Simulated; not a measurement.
Relaxed TiAl (CsCl type):

```xyz
4
Lattice="6.2490 0.0000 0.0000 0.0000 3.1245 0.0000 0.0000 0.0000 3.1245" Properties=species:S:1:pos:R:3 pbc="T T T"
Ti     0.0000     0.0000     0.0000
Ti     3.1245     0.0000     0.0000
Al     1.5623     1.5623     1.5623
Al     4.6868     1.5623     1.5623
```

A phonon eigenvector at X = (0.5, 0.0, 0.0) is frozen into this cell: atom i moves by Q times the vector below, so Q is the largest atomic displacement, in Å. The cell is held. It is one choice among 2 degenerate patterns. (q is in reciprocal vectors of the primitive cell; the cell shown is doubled to hold the pattern.)

```csv
atom,x,y,z
Al3,0.000,0.000,1.000
Al4,0.000,0.000,-1.000
```

Atoms not listed stay in place.

These are LDA (plane waves to 420 eV, PAW, scalar-relativistic) values and carry that method's errors. k mesh 8×15×15 (Γ-centred), Fermi-Dirac smearing 0.05 eV. The energy includes the smearing's −TS. With partly filled bands, energies and forces of such displacements shift with the k mesh and the smearing. This structure of TiAl comes from the Materials Project and wasn't matched to a measured cell, so whether it has been observed is unchecked; the measured ambient cells at hand have space group No. 123. TiAl is run without spin polarisation. TiAl was relaxed with its symmetry unable to fall. The zero of ΔE is the undisplaced structure. The last digit holds for this mesh only.

```tsv
Q (Å)	ΔE (meV/cell)
-0.1000	71.3
-0.0833	withheld
-0.0667	31.7
-0.0500	17.9
-0.0333	7.9
-0.0167	2.0
0.0000	0.0
0.0167	2.0
0.0333	7.9
0.0500	17.9
0.0667	31.7
0.0833	withheld
0.1000	71.3
```

Question: Fit an even polynomial form (powers 2, 4) to the given rows and predict ΔE at Q = -0.0833.

Answer: Least squares on the 11 given rows: ΔE = (7138)·Q² + (-882.7)·Q⁴, in meV/cell with Q in Å; root-mean-square residual 0.03 meV/cell. At -0.0833 the fit gives 49.5 meV/cell; the calculation gives 49.6 meV/cell, so the interpolation is off by -0.1 (-0.2 %). The quadratic term alone would give 49.5 meV/cell.

(A displaced cell: forces are minus the slopes of the energy, force constants its curvatures, and phonons follow from these.)
